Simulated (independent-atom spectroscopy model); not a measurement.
## Simulated characterisation of La₃Si₂S₈Cl

Density 3.746 g/cm³ (from a DFT-relaxed cell); formula mass 765 g/mol; mass fractions La 54.5 %, Si 7.3 %, S 33.5 %, Cl 4.6 %.

**X-ray fluorescence.** Calculated with the Sherman equation for a thick sample under monochromatic light: primary fluorescence only, ideal detector. Only a fixed set of main lines is modelled (Kα, Kβ; from Sc Lℓ, Lη, Lα, Lβ1-4,6,15, Lγ1-3; from Gd Mα and Mβ, which are rough), and Siegbahn partners within 80 eV are merged at their weighted mean. Lines under 1 keV or 0.3 % are left out.

Conditions: 59.54 keV photons, incidence 45°, take-off 45° from the surface.

| energy (keV) | assignment | relative intensity | depth (μm) |
| --- | --- | --- | --- |
| 4.649 | La Lα1,2 | 0.34 | 5.2 |
| 33.034 | La Kα2 | 53.5 | 180 |
| 33.442 | La Kα1 | 100.0 | 190 |
| 37.720 | La Kβ3 | 11.7 | 210 |
| 37.801 | La Kβ1 | 22.7 | 220 |
| 38.728 | La Kβ2 | 7.6 | 220 |

The depth is the 1/e sampling depth of each line in this geometry.

**Electron mean free paths.** Calculated: TPP-2M for λ, Dirac partial waves of free atoms for elastic scattering, and the effective attenuation length L = λ(1 − 0.738 ω), ω being the single-scattering albedo. The TPP-2M gap parameter is set to 0, which shortens the paths if the solid is an insulator. Both formulas are extrapolated above 2 keV.

TPP-2M valence count per formula unit: 90; free-electron plasmon energy 19.1 eV.

| energy (eV) | inelastic λ (nm) | elastic (nm) | transport (nm) | albedo | attenuation length (nm) |
| --- | --- | --- | --- | --- | --- |
| 154 | 0.618 | 0.435 | 1.37 | 0.311 | 0.476 |
| 200 | 0.709 | 0.505 | 1.65 | 0.300 | 0.552 |
| 500 | 1.28 | 0.813 | 4.05 | 0.241 | 1.05 |
| 700 | 1.64 | 0.982 | 5.96 | 0.216 | 1.38 |
| 896 | 1.97 | 1.13 | 8.08 | 0.196 | 1.69 |
| 1400 | 2.79 | 1.49 | 14.4 | 0.163 | 2.45 |
| 3000 | 5.15 | 2.44 | 41.4 | 0.110 | 4.73 |
| 8000 | 11.7 | 4.89 | 183 | 0.060 | 11.2 |

**X-ray optical constants.** With n = 1 − δ + iβ, δ and β are computed by summing Henke factors over the formula unit; they are rough near edges. The attenuation length counts photoabsorption alone, and no critical angle is given where β exceeds 0.3 δ.

| hν (eV) | δ | β | attenuation length (μm) | critical angle (°) |
| --- | --- | --- | --- | --- |
| 66.6 | 3.632e-02 | 7.302e-03 | 0.203 | 15.4 |
| 77.5 | 2.361e-02 | 5.583e-03 | 0.228 | 12.5 |
| 89.6 | 1.320e-02 | 4.509e-03 | 0.244 | – |
| 91.84 | 1.143e-02 | 4.390e-03 | 0.245 | – |
| 929.7 | 5.718e-04 | 2.608e-04 | 0.407 | – |
| 1100 | 4.416e-04 | 1.656e-04 | 0.542 | – |
| 2984.3 | 7.316e-05 | 1.423e-05 | 2.32 | 0.693 |
| 9251.7 | 8.221e-06 | 6.602e-07 | 16.2 | 0.232 |
| 22162.9 | 1.421e-06 | 2.472e-08 | 180 | 0.0966 |

The total electron density is 1.01 per Å³.
